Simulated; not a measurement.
K₃Sb:
```
K3Sb
1.0
    0.00000     4.22649     4.22649
    4.22649     0.00000     4.22649
    4.22649     4.22649     0.00000
K Sb
3 1
Direct
  0.50000   0.50000   0.50000
  0.75000   0.75000   0.75000
  0.25000   0.25000   0.25000
  0.00000   0.00000   0.00000
```

Relaxed with r²SCAN. Special points in fractions of this cell's reciprocal vectors: Γ (0.000, 0.000, 0.000); X (0.500, 0.000, 0.500); U (0.625, 0.250, 0.625); K (0.375, 0.375, 0.750); L (0.500, 0.500, 0.500); W (0.500, 0.250, 0.750).

Question: List the band energies nearest the valence-band maximum at these points for plane-wave PAW r²SCAN.

Answer: In eV from the valence-band maximum; about four levels below and three above (degenerate sets whole), none deeper than 8.9 eV; points with the same levels are listed once.

```csv
k,below,above
Γ,-7.40 0.00 0.00 0.00,1.34 3.24 3.24
X,-7.17 -1.03 -0.06 -0.06,1.96 2.59 4.99
U,-7.17 -0.82 -0.52 -0.08,2.36 3.27 4.58
L,-7.20 -1.17 -0.10 -0.10,3.03 3.89 3.89
W,-7.16 -0.63 -0.63 -0.25,2.42 3.82 3.82
```

Space group Fm-3m. The workflow started from a Materials Project entry (that database holds measured and hypothetical structures alike); the Crystallography Open Database files this formula in space group No. 225, but the cells were not matched. Whether it is the stable phase at ambient conditions was not checked. Symmetry was held in the r²SCAN relaxation; whether a distortion lowers the energy is not shown. Spin–orbit coupling is left out wherever it is not named.

Potentials: the later of the program's two PAW sets.
